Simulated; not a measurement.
Input:

Input:
```yaml
crystal:
  lattice:
    - [0.0, 2.5470707915, 2.5470707915]
    - [2.5470707915, 0.0, 2.5470707915]
    - [2.5470707915, 2.5470707915, 0.0]
  atoms:
    - { symbol: Pt, position: [0.0, 0.0, 0.0] }
    - { symbol: Al, position: [0.5, 0.5, 0.5] }
kpoints:
  mp_grid: { grid: [14, 14, 14] }
hamiltonian:
  xc: r2scan
  pseudopotentials: { paw: { folder: ./paw }, kind: paw }
scf:
  occupations: { method: gaussian, width: 0.1 }
relax:
  f_tol: 0.002
  max_steps: 60
  cell: { stress_tol: 0.015 }
output: { eigenvalues: true }
```

Output (shortened):

```
Pseudopotential: Pt, paw, valence charge 18
Pseudopotential: Al, paw, valence charge 3
Functional definition: r2SCAN
Crystal: 2 atoms, lattice volume = 33.049 Å³
Basis set: ecut = 500 eV, 869 PW (Γ), exchange–correlation on 108×108×108 points (64 copies of the dense FFT grid, shifted against one another)
Bands: 15, of which v1, the nominal top of the filled ones, is band 11 counted from 1 (10 counted from 0)
Symmetry: 48 space group operations
Space group: Fm-3m (ITA 225), of the structure as read, at distance tolerance 3.2e-5 Å
k-points: 104 of 2744
SCF iter   1: F=—  HF=-13080.063263 eV  |F-HF|=—  |Δ(HF+E_count)|=         —  Δρ=5.65e-2  dr2=1.12e0  dr2_τ=5.22e-2  ethr=3.10e-3  ⟨swp⟩=4.7  Hψ=7666  notcnv=0
preconditioner: auto → Kerker (q_TF=auto, 2.530 Å⁻¹)
SCF iter   2: F=—  HF=-13079.861905 eV  |F-HF|=—  |Δ(HF+E_count)|=   2.01e-1  Δρ=1.93e-2  dr2=7.95e-2  dr2_τ=4.39e-2  ethr=3.10e-3  ⟨swp⟩=2.7  Hψ=3452  notcnv=0  defer=45
SCF iter   3: F=—  HF=-13079.903114 eV  |F-HF|=—  |Δ(HF+E_count)|=   4.12e-2  Δρ=9.63e-3  dr2=2.42e-2  dr2_τ=8.23e-4  ethr=3.79e-4  ⟨swp⟩=2.8  Hψ=2585  notcnv=0  defer=45
SCF iter   4: F=—  HF=-13079.904147 eV  |F-HF|=—  |Δ(HF+E_count)|=   1.03e-3  Δρ=1.60e-3  dr2=1.31e-3  dr2_τ=1.86e-5  ethr=1.15e-4  ⟨swp⟩=2.2  Hψ=2500  notcnv=0  defer=45
SCF iter   5: F=—  HF=-13079.904002 eV  |F-HF|=—  |Δ(HF+E_count)|=   1.45e-4  Δρ=6.44e-4  dr2=1.79e-4  dr2_τ=2.12e-5  ethr=6.26e-6  ⟨swp⟩=2.0  Hψ=2128  notcnv=0  defer=45
SCF iter   6: F=—  HF=-13079.903961 eV  |F-HF|=—  |Δ(HF+E_count)|=   4.02e-5  Δρ=1.52e-4  dr2=1.07e-5  dr2_τ=2.99e-7  ethr=8.51e-7  ⟨swp⟩=2.5  Hψ=2128  notcnv=0  defer=45
SCF iter   7: F=—  HF=-13079.903966 eV  |F-HF|=—  |Δ(HF+E_count)|=   4.11e-6  Δρ=3.51e-5  dr2=5.27e-7  dr2_τ=1.73e-8  ethr=5.10e-8  ⟨swp⟩=2.0  Hψ=2149  notcnv=0  defer=45
SCF iter   8: F=-13079.903966 eV  HF=-13079.903966 eV  |F-HF|=2.42e-9  |Δ(HF+E_count)|=   4.81e-7  Δρ=5.36e-6  dr2=1.07e-8  dr2_τ=7.32e-10  ethr=4.76e-10  ⟨swp⟩=7.0  Hψ=6961  notcnv=0
SCF 1 converged in 8 iterations: F = -13079.903966 eV  dr2 = 1.07e-8
relax step   1: F+E_penalty+E_count = -13079.90396599 eV  Δ(F+E_penalty+E_count) = +0.000e0 eV  max|allowed force component| = 0.0 eV/Å  Δτ_max = 0.0000 Å  P = +0.034 GPa  Ω = 33.049 Å³  (8 SCF iters, dr2 threshold 1.00e-7 eV, accepted)
Crystal: 2 atoms, lattice volume = 33.058 Å³
iter 1 solved again at ethr=4.88e-10 eV; its pass at ethr=3.10e-3 eV (dr2=1.02e-7 eV) is discarded
SCF iter   1: F=—  HF=-13079.903961 eV  |F-HF|=—  |Δ(HF+E_count)|=         —  Δρ=2.09e-5  dr2=1.63e-7  dr2_τ=2.53e-6  ethr=4.88e-10  ⟨swp⟩=2.0  Hψ=9189  notcnv=0
preconditioner: auto → Kerker (q_TF=auto, 2.530 Å⁻¹)
SCF iter   2: F=—  HF=-13079.903964 eV  |F-HF|=—  |Δ(HF+E_count)|=   2.66e-6  Δρ=9.88e-6  dr2=1.68e-8  dr2_τ=1.03e-8  ethr=4.88e-10  ⟨swp⟩=2.0  Hψ=2582  notcnv=0
SCF iter   3: F=—  HF=-13079.903964 eV  |F-HF|=—  |Δ(HF+E_count)|=   5.62e-9  Δρ=5.43e-6  dr2=6.30e-9  dr2_τ=4.10e-10  ethr=1.37e-11  ⟨swp⟩=4.0  Hψ=5139  notcnv=0
SCF iter   4: F=-13079.903964 eV  HF=-13079.903964 eV  |F-HF|=2.51e-10  |Δ(HF+E_count)|=   4.60e-9  Δρ=1.07e-6  dr2=4.87e-10  dr2_τ=4.93e-12  ethr=1.37e-11  ⟨swp⟩=4.0  Hψ=4829  notcnv=0
SCF 2 converged in 4 iterations: F = -13079.903964 eV  dr2 = 4.87e-10
relax step   2: F+E_penalty+E_count = -13079.90396403 eV  Δ(F+E_penalty+E_count) = +1.963e-6 eV  max|allowed force component| = 0.0 eV/Å  Δτ_max = 0.0000 Å  P = -0.009 GPa  Ω = 33.058 Å³  energy of the carried Pulay correction = -2.730e-6 eV  (4 SCF iters, …
Crystal: 2 atoms, lattice volume = 33.058 Å³
iter 1 solved again at ethr=1.80e-8 eV; its pass at ethr=3.10e-3 eV (dr2=3.77e-6 eV) is discarded
SCF iter   1: F=—  HF=-13079.903966 eV  |F-HF|=—  |Δ(HF+E_count)|=         —  Δρ=1.07e-6  dr2=5.18e-10  dr2_τ=2.27e-11  ethr=1.80e-8  ⟨swp⟩=3.4  Hψ=12570  notcnv=0
preconditioner: auto → Kerker (q_TF=auto, 2.530 Å⁻¹)
SCF iter   2: F=—  HF=-13079.903965 eV  |F-HF|=—  |Δ(HF+E_count)|=   7.12e-7  Δρ=7.54e-7  dr2=2.30e-10  dr2_τ=1.13e-11  ethr=2.46e-12  ⟨swp⟩=3.0  Hψ=3084  notcnv=0
SCF iter   3: F=—  HF=-13079.903965 eV  |F-HF|=—  |Δ(HF+E_count)|=  1.78e-10  Δρ=4.03e-7  dr2=7.40e-11  dr2_τ=3.90e-12  ethr=1.10e-12  ⟨swp⟩=2.0  Hψ=1898  notcnv=0
SCF iter   4: F=-13079.903965 eV  HF=-13079.903965 eV  |F-HF|=5.46e-12  |Δ(HF+E_count)|=  5.28e-11  Δρ=7.20e-8  dr2=1.11e-12  dr2_τ=1.02e-13  ethr=1.00e-12  ⟨swp⟩=4.4  Hψ=6798  notcnv=0
SCF 3 converged in 4 iterations: F = -13079.903965 eV  dr2 = 1.11e-12
relax step   3: F+E_penalty+E_count = -13079.90396495 eV  Δ(F+E_penalty+E_count) = -9.239e-7 eV  max|allowed force component| = 0.0 eV/Å  Δτ_max = 0.0000 Å  P = -0.009 GPa  Ω = 33.058 Å³  stress off target by 8.83e-3 GPa  SCF on the basis re-selected at this …
basis re-selected at this cell: Δ(F+E_penalty+E_count) = -9.239e-7 eV, ΔP = +0.000 GPa vs the last step
the relaxation is at rest under the 48 symmetry operations that the run kept from its start: a minimum is not shown …
SCF converged after 4 iterations
Stability not checked: this state was not tested for a lower state beside it, because too few of the mixer's solves of this state at the end of the SCF gave a …
Free energy (F): -13079.903965 eV
Harris-Foulkes:  -13079.903965 eV  (|F-HF|=5.46e-12)
Internal energy: -13079.900147 eV  (E = F + TS)
E sigma→0 (E₀):  -13079.902056 eV
Entropy (-TS):   -0.003818 eV (-1.909 meV/atom)
Fermi energy:    13.895070 eV
--- Per-component energies (eV) ---
  E_band       = -282.949644
  E_kinetic    = 624.517330
  E_local      = -2232.643516  (includes V_loc(G=0)·N_el)
  E_nonlocal   = 215.287025
  E_hartree    = 879.842247
  E_xc         = -256.534733
  E_vxc        = -334.441410  (∫ρ·V_xc dr)
  E_paw        = -9986.114518  (= ΣΔE_a)
  E_vpaw       = -337.525869  (= ΣTr[D̂ρ^β])
  E_aug_tail   = 0.000694  (compensation charges beyond the density's cutoff)
  E_vtau       = 22.171636  (kinetic-family band-sum trace: ∫τ·v_τ [+ j·A + Jᵃ·Aᵃ] dr)
  E_ewald      = -2323.962950
  E_core_change = -0.291725  (= ΣΔE_core)
  E_smearing   = -0.003818  (= −TS)
  E_closure    = 0.000000  (closes the sum)
  Σ components = -13079.903965   (vs F -13079.903965, Δ=0.00e0)
  [band-id]    e_kinetic+e_local+e_nonlocal+2·e_hartree+e_vxc+e_vpaw+e_augmentation_tail+e_vtau = -282.949616   (vs E_band -282.949644, Δ=2.75e-5)
--- Forces (eV/Å), atoms counted from 1 ---
  atom   1  Pt     0.00000000     0.00000000     0.00000000
  atom   2  Al     0.00000000     0.00000000     0.00000000
  max |Σ_I F_I| component: 0.0 eV/Å
--- Stress (GPa, compression-positive) ---
       -0.008833       0.000000       0.000000
        0.000000      -0.008833       0.000000
        0.000000       0.000000      -0.008833
  P = ⅓ Tr σ = -0.0088 GPa (-0.088 kbar)
--- Band table (eV; the first three rows and the last of 104) ---
  k-point 0: bands = ["-86.4121", "-39.9948", "-39.9948", "-39.9948", "3.4767", "10.1934", "10.1934", "10.1934", "10.3354", "10.3354", "19.9236", "19.9236", "19.9236", "24.7004", "27.0284"]
  k-point 1: bands = ["-86.4121", "-39.9960", "-39.9950", "-39.9950", "3.5838", "10.1508", "10.2111", "10.2111", "10.3232", "10.3232", "19.4857", "20.0314", "20.0314", "24.5294", "26.8644"]
  k-point 2: bands = ["-86.4120", "-39.9994", "-39.9956", "-39.9956", "3.9015", "10.0305", "10.1174", "10.1174", "10.4415", "10.4415", "18.3682", "20.3229", "20.3229", "24.0061", "26.2763"]
  k-point 103: bands = ["-86.4114", "-40.0127", "-40.0097", "-40.0050", "7.5221", "9.4377", "9.7195", "9.7834", "11.9070", "12.4309", "13.7737", "14.4936", "15.7801", "24.8270", "24.9921"]
--- Relaxed structure (2 steps of the walk, 2 accepted, 1 SCFs on fresh bases) ---
  F+E_penalty+E_count = -13079.90396495 eV   max|allowed force component| = 0.0 eV/Å   (the final SCF, on the basis selected at the relaxed cell)
  cell:  # Å, volume = 33.0583 Å³
    - [0.0, 2.5473190319591628, 2.5473190319591628]
    - [2.5473190319591628, 0.0, 2.5473190319591628]
    - [2.5473190319591628, 2.5473190319591628, 0.0]
  atoms:
    - { symbol: Pt, position: [-1.305060893599705e-54, 0.0, 0.0] }
    - { symbol: Al, position: [0.49999999999999994, 0.49999999999999994, 0.49999999999999994] }
```

Cost: roughly 30 core-seconds on shared cores.

The start of the workflow was typed in or built on a structure type; neither database checked (COD, Materials Project) lists it. Whether it is the stable phase at ambient conditions was not checked. The cell was relaxed with r²SCAN under the symmetry of its start; whether a distortion lowers the energy is not shown. No spin polarisation was allowed. Spin–orbit coupling is left out wherever it is not named.

Potentials: the earlier of the program's two PAW sets. The files were generated under PBE; for other functionals the program regenerates the frozen cores, and for LDA and PBEsol the local potential too.

The program is a plane-wave DFT code.
